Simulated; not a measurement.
BaSnO3:
```xyz
5
Lattice="4.1214 0.0000 0.0000 0.0000 4.1214 0.0000 0.0000 0.0000 4.1214" Properties=species:S:1:pos:R:3 pbc="T T T"
Ba     0.0000     0.0000     0.0000
Sn     2.0607     2.0607     2.0607
O      0.0000     2.0607     2.0607
O      2.0607     2.0607     0.0000
O      2.0607     0.0000     2.0607
```

Relaxed with HSE06. Special points in fractions of this cell's reciprocal vectors: Γ (0.000, 0.000, 0.000); X (0.000, 0.500, 0.000); M (0.500, 0.500, 0.000); R (0.500, 0.500, 0.500).

**Question.** List the band energies nearest the valence-band maximum at these points for the unnamed program at the HSE06 level (PAW).

**Answer.** In eV from the valence-band maximum; about four levels below and three above (degenerate sets whole), none deeper than 8.9 eV; points with the same levels are listed once.

| k | below | above |
|---|---|---|
| Γ | -1.15 -1.15 -1.15 -0.44 -0.44 -0.44 | 2.61 6.59 6.59 |
| X | -1.16 -1.16 -1.06 -1.06 | 6.87 8.53 8.89 |
| M | -1.16 -1.16 -0.44 -0.05 | 8.73 9.59 10.18 |
| R | -0.43 -0.43 0.00 0.00 0.00 | 6.97 6.97 6.97 |

Space group Pm-3m (cubic perovskite). The HSE06 relaxation kept the symmetry of its start. The hybrid was solved on a coarse mesh, the path and, where they were found, the r²SCAN edge points; its band edges are the extreme levels among these. Spin–orbit coupling is left out wherever it is not named.

Potentials: the later of the program's two PAW sets.
